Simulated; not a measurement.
LaSi2:
```xyz
6
Lattice="-2.1709 2.1709 6.9263 2.1709 -2.1709 6.9263 2.1709 2.1709 -6.9263" Properties=species:S:1:pos:R:3 pbc="T T T"
La     0.0000     0.0000     6.9263
La     2.1709     0.0000     3.4632
Si     0.0000     2.1709     4.6408
Si     0.0000     0.0000     1.1777
Si     0.0000     0.0000    12.6750
Si     0.0000     2.1709     2.2855
```

Relaxed with PBE. Special points in fractions of this cell's reciprocal vectors: Γ (0.000, 0.000, 0.000); X (0.000, 0.000, 0.500); P (0.250, 0.250, 0.250); N (0.000, 0.500, 0.000); M (0.500, 0.500, -0.500); S (0.275, 0.725, -0.275); S0 (-0.275, 0.275, 0.275); R (-0.049, 0.049, 0.500); G (0.500, 0.500, -0.049).

Problem. List the band energies nearest the Fermi level at these points for DFT-PBE with PAW potentials.

Solution. In eV from the Fermi level; about four levels below and three above (degenerate sets whole), none deeper than 8.9 eV; points with the same levels are listed once.

```json
[
 {"k": "Γ", "below": "-2.31 -2.31 -1.01 -0.71", "above": "0.11 0.69 1.17 1.17"},
 {"k": "X", "below": "-2.76 -2.76 -1.86 -1.86", "above": "0.75 0.75 1.74 1.74"},
 {"k": "P", "below": "-2.76 -2.76 -1.84 -1.84", "above": "0.62 0.62 1.89 1.89"},
 {"k": "N", "below": "-1.49 -1.03 -0.96 -0.75", "above": "0.66 1.22 1.75"},
 {"k": "M", "below": "-2.40 -2.40 -2.30 -2.30", "above": "0.25 0.25 0.97 0.97"},
 {"k": "S", "below": "-2.36 -1.95 -1.42 -0.94", "above": "0.24 0.90 1.35"},
 {"k": "R", "below": "-2.74 -2.74 -1.89 -1.89", "above": "0.71 0.71 1.74 1.74"}
]
```

Space group I4_1/amd. The first step of the workflow began from a Materials Project structure, measured or hypothetical; the Crystallography Open Database files this formula in space group No. 141, but the cells were not matched. Whether it is the stable phase at ambient conditions was not checked. The PBE relaxation kept the symmetry of its start; its stability against distortions is not shown here. Spin–orbit coupling is left out wherever it is not named.

Potentials: the later of the program's two PAW sets.
